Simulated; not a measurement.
BN (wurtzite, space group No. 186) at seven volumes, PBEsol in a plane-wave PAW code, shape and atoms relaxed at each. One row is withheld.

```tsv
V (Å³/atom)	P (GPa)	gap on the k-mesh (eV)
5.344	?	?
5.521	26.65	4.81
5.697	12.38	4.89
5.873	-0.01	4.96
6.049	-10.78	5.02
6.225	-20.14	5.08
6.402	-28.28	5.13
```

Question: Fit the shown pressures and predict the withheld one.

Answer: Third-order Birch–Murnaghan: P = (3/2)B₀(x^(7/2) − x^(5/2))[1 + (3/4)(B′ − 4)(x − 1)] with x = (V₀/V)^(2/3). Least squares on the six rows gives V₀ = 5.873 Å³/atom, B₀ = 384.9 GPa, B′ = 3.71. At V = 5.344, x = 1.0649 and P = 43.27 GPa. The run itself gave 43.09 GPa.

Question: Do the same for the gap.

Answer: A parabola in y = ln(V/V₀) gives E_g = 4.96 + (2.2)y + (-3)y² eV; at y = -0.0944 that is 4.72 eV. The run gave 4.73 eV.

Space group P6_3mc (wurtzite). The cell was relaxed with PBEsol under the symmetry of its start.

Potentials: the earlier of the program's two PAW sets. The files were generated under PBE; for other functionals the program regenerates the frozen cores, and for LDA and PBEsol the local potential too.
